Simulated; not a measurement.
How the functional changes AcO (zincblende start)

The compound was started in one structure type and brought to zero pressure at each level (plane-wave PAW code unnamed, Gaussian smearing of 0.05 eV, scalar-relativistic unless SOC, spin–orbit coupling, is named).

The start came from a table of structure types; no claim is made that the compound takes it.

The cell at LDA (neighbours within 15 % of each site's shortest distance, so a longer bond may be listed from one end only): Symmetry: F-43m, No. 216, cubic system. The conventional cell has a = 5.760 Å, b = 5.760 Å, c = 5.760 Å, α = 90.00°, β = 90.00°, γ = 90.00°. Around Ac (site symmetry -43m) lie 4 O at 2.49 Å. Around O (site symmetry -43m) lie 4 Ac at 2.49 Å.

```tsv
level	cutoff (eV)	k-mesh	final group	a (Å)	V (Å³/atom)	gap (eV)	B0 (GPa)	E_f (eV/atom)
LDA	600	10×10×10	F-43m	5.760	23.89	metal	81	-2.70
PBE	600	10×10×10	F-43m	5.892	25.56	metal	70	-2.44
```

Task: What does r²SCAN (600 eV, 10×10×10 mesh) give?

Result: final group F-43m, a (Å) 5.883, V (Å³/atom) 25.45, gap (eV) metal, B0 (GPa) 74, E_f (eV/atom) -2.65.

Volumes against PBE: LDA −6.6 %, r²SCAN −0.5 %. LDA < PBE is the usual order of volumes: a stronger gradient correction lowers the energy of inhomogeneous, expanded densities and so lengthens the bonds (here 2.3 % in length from LDA to PBE, a third of the change in volume). Of these two, the larger cell is the softer: stretching the LDA crystal to the PBE volume along its own (Murnaghan) curve would take its modulus to B0 (V0/V)^B0′ = 81 × (23.89/25.56)^3.6 = 64 GPa, against 70 GPa found, so volume alone would soften it more than is found. The formation energy spans 0.26 eV/atom over the functionals (LDA lowest, PBE highest); the spread holds the functional's effect on the elements as well as on the compound.

The heavy elements are treated without spin–orbit coupling. The PAW datasets are PBE ones. E_f is the formation energy from the elements run alike, at 0 K, without zero-point energy or any correction for the binding of gas molecules; it is good to about 0.01 eV/atom as a calculation.

All runs used the PAW datasets of the set soft_2.

Wall times with 2 atoms in the input, where recorded: PBE single point (8 runs), 2.3 to 16 s each on 2 threads; LDA single point (5 runs), 4.7 to 22 s each on 4 threads; r2SCAN single point (6 runs), 29 to 96 s each on 2 threads. The processor wasn't recorded. This isn't a like-for-like benchmark. The program was a development build.
